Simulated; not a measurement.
Relaxed candidate structures of ZrN:

A. Fm-3m (No. 225), cF8, rock salt type; a = 4.552 Å, b = 4.552 Å, c = 4.552 Å, α = 90.00°, β = 90.00°, γ = 90.00°; N 4b (0.500, 0.500, 0.500); Zr 4a (0.000, 0.000, 0.000)

B. P6₃/mmc (No. 194), hP4, NiAs type; a = b = 3.1680 Å, c = 5.6444 Å, α = β = 90.00°, γ = 120.00°; Zr 2a (0.000, 0.000, 0.000); N 2d (0.667, 0.333, 0.250)

C. P-6m2 (No. 187), hP2, AFLOW prototype AB_hP2_187_d_a (B_h, as in WC); a = b = 3.103 Å, c = 2.893 Å, α = β = 90.00°, γ = 120.00°; Zr 1a (0.000, 0.000, 0.000); N 1f (0.667, 0.333, 0.500)

D. I4₁md (No. 109), tI8; a = 2.969 Å, b = 2.969 Å, c = 10.930 Å, α = 90.00°, β = 90.00°, γ = 90.00°; Zr 4a (0.000, 0.000, 0.753); N 4a (0.000, 0.000, 0.163)

E. P4/mmm (No. 123), tP2; a = b = 3.0697 Å, c = 3.4475 Å, α = β = γ = 90.00°; Zr 1c (0.500, 0.500, 0.000); N 1a (0.000, 0.000, 0.000)

F. Pm-3m (No. 221), cP6, AFLOW prototype AB_cP6_221_c_d (as in NbO); a = 4.432 Å, b = 4.432 Å, c = 4.432 Å, α = 90.00°, β = 90.00°, γ = 90.00°; N 3c (0.000, 0.500, 0.500); Zr 3d (0.000, 0.000, 0.500)

Rank these by energy per atom (lowest first), as PBEsol (plane waves to 420 eV, PAW, scalar-relativistic) gives it.

A (reference, the lowest of the structures calculated here), B (+0.37 eV/atom), C (+0.40 eV/atom), D (+0.44 eV/atom), E (+0.85 eV/atom), F (+1.16 eV/atom)

Probably no minimum, since a slightly shaken restart fell lower: P4/mmm, tP2 (by 0.85 eV/atom, to Fm-3m). Each run could gain symmetry but not lose that of its start, so entries can be saddle points. From databases, or of a type measured for this composition: Fm-3m, cF8, rock salt type; the others are generated cells (placed on structure types, drawn at random, substituted or restacked) that were not matched to a known phase here. Energies are at zero temperature and pressure, without zero-point motion. No spin polarisation in the result.
